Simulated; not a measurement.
BRu:
```yaml
crystal:
  lattice:
    - [2.67137, 0.00000, 0.00000]
    - [0.00000, 2.67137, 0.00000]
    - [0.00000, 0.00000, 2.67137]
  atoms:
    - { symbol: Ru, position: [0.00000, 0.00000, 0.00000] }
    - { symbol: B, position: [0.50000, 0.50000, 0.50000] }
```

Relaxed with PBEsol. Special points in fractions of this cell's reciprocal vectors: Γ (0.000, 0.000, 0.000); X (0.000, 0.500, 0.000); M (0.500, 0.500, 0.000); R (0.500, 0.500, 0.500).

Question: List the band energies nearest the Fermi level at these points for plane-wave PAW PBEsol with spin–orbit coupling.

Answer: In eV from the Fermi level; about four levels below and three above (degenerate sets whole), none deeper than 8.9 eV; points with the same levels are listed once.

```json
[
 {"k": "Γ", "below": "-5.21 -5.21 -5.21 -5.21", "above": "0.38 0.38 0.38 0.38"},
 {"k": "X", "below": "-3.10 -3.10 -2.99 -2.99", "above": "0.76 0.76 2.82 2.82"},
 {"k": "M", "below": "-1.50 -1.50 -1.38 -1.38", "above": "2.26 2.26 5.08 5.08"},
 {"k": "R", "below": "-7.34 -7.34 -1.57 -1.57", "above": "2.40 2.40 2.40 2.40"}
]
```

Space group Pm-3m (CsCl type). A made-up cell: these elements were put on the sites of a structure type; neither database checked (COD, Materials Project) lists it. Its standing as an ambient phase is unchecked. The PBEsol relaxation kept the symmetry of its start; of distortions, only those at the zone centre were tested. No spin polarisation was allowed.

Potentials: the earlier of the program's two PAW sets. The files were generated under PBE; for other functionals the program regenerates the frozen cores, and for LDA and PBEsol the local potential too.
